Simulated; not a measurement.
Is this Ta₂Al₅ stable against decomposition?

All numbers below come from DFT PBE, scalar-relativistic, plane waves, PAW. All cells share a 420 eV cutoff and Γ-centred k meshes spaced about 0.3 Å⁻¹ or finer (0.25 for metals, 2π included). No spin polarisation.

The zero of energy is the elements' standard structures at the same level; no fitted shifts are applied.

These are static total energies at zero pressure. Spin–orbit coupling, which can matter for Ta, is left out.

The competitors are the elements and 3 reference phases of this chemical system (from databases or known types: Ta2Al, Ta5Al3, TaAl3), relaxed at the same level; other known phases may be missing.

The candidate was reached from: a cell proposed by chemical analogy.

```cif
data_structure
_symmetry_space_group_name_H-M 'C2/m'
_symmetry_Int_Tables_number 12
_cell_length_a 9.5034
_cell_length_b 3.8370
_cell_length_c 6.2819
_cell_angle_alpha 90.000
_cell_angle_beta 96.368
_cell_angle_gamma 90.000
_cell_volume 227.65
loop_
_atom_site_label
_atom_site_type_symbol
_atom_site_symmetry_multiplicity
_atom_site_Wyckoff_symbol
_atom_site_fract_x
_atom_site_fract_y
_atom_site_fract_z
_atom_site_occupancy
Ta1 Ta 4 i 0.93475 0.50000 0.28121 1
Al1 Al 4 i 0.85439 0.00000 0.57522 1
Al2 Al 4 i 0.71842 0.00000 0.14467 1
Al3 Al 2 a 0.00000 0.00000 0.00000 1
```

Problem. Where does it stand against these competitors?

Solution. Not stable. Its formation energy is -0.222 eV/atom. The lowest competing mixture at this composition is this:

```tsv
phase	space group	source	share of atoms	ΔE_f (eV/atom)
TaAl3	I4/mmm (No. 139)	COD	0.9143	-0.314
Ta2Al	P4_2/mnm (No. 136)	Materials Project	0.0857	-0.249
```

The mixture lies at -0.308 eV/atom, and the candidate lies 86 meV/atom above it (87 meV/atom from unrounded values). The candidate matches no cell in the subsets of the Crystallography Open Database and the Materials Project at hand. It is metastable at best. Phonons aren't part of this comparison.
